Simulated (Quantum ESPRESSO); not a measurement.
Field gradients of CdBr$_{2}$ from PBE PAW (JTH datasets; density from pw.x of a modified build of Quantum ESPRESSO, gradients reconstructed from it by a script). The input of pw.x:

```
&CONTROL
  calculation = 'scf'
  prefix = 'x'
  pseudo_dir = './pseudo'
  outdir = './out'
  tprnfor = .true.
/
&SYSTEM
  ibrav = 0
  nat = 3
  ntyp = 2
  ecutwfc = 40
  ecutrho = 160
  occupations = 'fixed'
  nbnd = 17
/
&ELECTRONS
  conv_thr = 1e-11
/
ATOMIC_SPECIES
Cd 112.414 Cd.GGA_PBE-JTH.UPF
Br 79.904 Br.GGA_PBE-JTH.UPF
CELL_PARAMETERS angstrom
    2.011115138594     1.161117866638     6.490510000000
   -2.011115138594     1.161117866638     6.490510000000
    0.000000000000    -2.322235733277     6.490510000000
ATOMIC_POSITIONS crystal
Cd     0.000000000000     0.000000000000     0.000000000000
Br     0.748964281302     0.748964281302     0.748964281302
Br     0.251035718698     0.251035718698     0.251035718698
K_POINTS automatic
7 7 7 0 0 0
```
The cell was made here from a computed Materials Project entry: Br2 and its equivalents moved by 0.04 Å along (0.00, 0.00, 1.00), space group kept. The parent is CdBr2 in R-3m; whether this form has been observed was not checked. Stability against distortions was not tested.

Vzz is the sum of three terms, each taken along its main axis: the smooth valence density, the ions (nucleus and frozen core) with the augmentation charges of all other spheres, and the all-electron minus smooth density in the atom's own sphere. The split hangs on the datasets.  Cores are frozen. Against all-electron runs on small test molecules, this scheme's |Vzz| missed by −5 % on Br. Cd had no test against all-electron runs.

```tsv
site	smooth valence density	ions and other spheres	own sphere	Vzz (a.u.)
Cd (atom 1)	0.093	-0.095	?	?
Br (atoms 2, 3)	-0.005	-0.003	?	?
```

Task: Complete the blanks.

Result: 
- Cd (atom 1), own sphere: 0.067
- Cd (atom 1), Vzz (a.u.): 0.066
- Br (atoms 2, 3), own sphere: -0.328
- Br (atoms 2, 3), Vzz (a.u.): -0.335
